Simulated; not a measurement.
Here is the system:

MgO:
```cif
data_Mg4O4
_chemical_formula_sum 'Mg4 O4'
_space_group_name_H-M_alt 'P 1'
_space_group_IT_number 1
_cell_length_a 5.50197
_cell_length_b 5.50197
_cell_length_c 3.26836
_cell_angle_alpha 90.000
_cell_angle_beta 90.000
_cell_angle_gamma 90.000
loop_
_space_group_symop_operation_xyz
  'x, y, z'
loop_
_atom_site_label
_atom_site_type_symbol
_atom_site_fract_x
_atom_site_fract_y
_atom_site_fract_z
_atom_site_occupancy
Mg1 Mg 0.32089 0.67911 0.00000 1
Mg2 Mg 0.67911 0.32089 0.00000 1
Mg3 Mg 0.82089 0.82089 0.50000 1
Mg4 Mg 0.17911 0.17911 0.50000 1
O1 O 0.31635 0.31635 0.00000 1
O2 O 0.68365 0.68365 0.00000 1
O3 O 0.18365 0.81635 0.50000 1
O4 O 0.81635 0.18365 0.50000 1
```

This is the r²SCAN-relaxed structure.

### Question
All from r²SCAN (plane waves, PAW), unless another level is named. Give the Bader charges.

### Answer
Mg +1.73, O -1.73 e.

Space group P4_2/mnm. The start of the workflow was typed in or built on a structure type; neither database checked (COD, Materials Project) lists it. It is not the phase usual at ambient conditions (space group No. 225). The r²SCAN relaxation kept the symmetry of its start; its stability against distortions is not shown here.

Potentials: the earlier of the program's two PAW sets. The files were generated under PBE; for other functionals the program regenerates the frozen cores, and for LDA and PBEsol the local potential too.
